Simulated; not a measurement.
Single point with r2SCAN, no spin polarisation. Cutoff 500 eV, PAW datasets, 6×6×6 Γ-centred k mesh, fermi-dirac filling (width 0.0467 eV).

Computed maps in the lattice plane spanned by a (left to right, 3.95 Å, 12 points from zero) and b (bottom to top, 3.95 Å, 12 points from zero), 90° apart, at height 0.500 along c. The fields are smooth PAW ones with compensation charges, not the true ones near nuclei.

Valence density. Digits on a logarithmic scale: 0 up to 0.03 e/Å³, each further digit a factor of 1.6, 9 from 1.3 e/Å³ up:
```
569996555555
699999655555
699999655555
699999655555
569996555555
556665556665
555555569996
655555699999
655555699999
655555699999
555555569996
556665556665
```

ELF. Ten even steps from '0' (0.13) to '9' (0.89):
```
201310243334
015851034443
038983034443
015851034443
201310243334
320002320002
243334201310
034443015851
034443038983
034443015851
243334201310
320002320002
```

Task: The cell is YbFe2Si2. Which atoms lie within 0.2 Å of this plane, and where (fractions of a and b)?

Result: Fe at (0.75, 0.25), Fe at (0.25, 0.75). The whole cell:
```
Fe Yb Si
1.0
     0.00000    3.95003    0.00000
     3.95003    0.00000    0.00000
     1.97501    1.97501   -4.75838
Fe Yb Si
2 1 2
Cartesian
  1.9750 3.9500 -2.3792
  3.9500 1.9750 -2.3792
  0.0000 0.0000 0.0000
  1.9750 1.9750 -1.1896
  3.9500 3.9500 -3.5688
```

Origin: a known structure type with other elements, at an estimated volume, so it need not be a known compound. Caveats: no spin polarisation, so a magnetic state may lie lower; atoms or cell far from equilibrium; f levels without a U or exact exchange are poorly placed.

Timing: the run behind this (5 atoms in its input) took 80 s of wall time on one thread (processor not recorded). The program was a development build.
